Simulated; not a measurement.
# Profile along the Tl–Br line in TlBr (rock salt)

TlBr (rock salt)

```xyz
2
Lattice="0.0000 3.2798 3.2798 3.2798 0.0000 3.2798 3.2798 3.2798 0.0000" Properties=species:S:1:pos:R:3 pbc="T T T"
Tl     0.0000     0.0000     0.0000
Br     3.2798     3.2798     3.2798
```

Fields along a shortest Tl–Br line of a {100} plane (3.28 Å), from Tl to Br, interpolated on the slice's grid (step about 0.2 Å). All values below come from PBEsol (plane waves to 420 eV, PAW, scalar-relativistic). k mesh 9×9×9. Near the nuclei the fields are pseudised (PAW); where an atom keeps semicore shells as valence, they peak there. Spin-orbit coupling is left out, though Tl is heavy. This structure of TlBr comes from the Materials Project and wasn't matched to a measured cell, so whether it has been observed is unchecked; the measured ambient cells at hand have space group No. 221. TlBr was relaxed with its symmetry unable to fall.

```csv
distance from Tl (Å),valence electron density (e/Å³),electron localisation function,density of the highest valence band (e/Å³),density of the lowest conduction band (e/Å³)
0.00,9.04,x,0.115,0.007
0.16,8.10,x,0.112,0.026
0.33,6.10,x,0.105,0.038
0.49,4.11,x,0.096,0.021
0.66,2.53,0.31,0.085,0.008
0.82,1.40,0.43,0.071,0.021
0.98,0.73,0.42,0.054,0.041
1.15,0.38,0.34,0.037,0.048
1.31,0.21,0.23,0.023,0.043
1.48,0.14,0.14,0.015,0.034
1.64,0.13,0.14,0.015,0.025
1.80,0.16,0.29,0.022,0.017
1.97,0.23,0.58,0.039,0.013
2.13,0.38,0.78,0.071,0.014
2.30,0.63,0.86,0.120,0.026
2.46,0.96,0.88,0.185,0.048
2.62,1.17,0.77,0.244,0.072
2.79,1.04,x,0.250,0.075
2.95,0.59,x,0.174,0.047
3.12,0.19,x,0.059,0.014
3.28,0.07,x,0.000,0.000
```

x: too close to a nucleus for the ELF to mean much. Band densities are of whole bands, smooth part only.

Density on the Tl–Br line (3.28 Å) at its midpoint: 0.13 e/Å³. ELF at that point: 0.14.
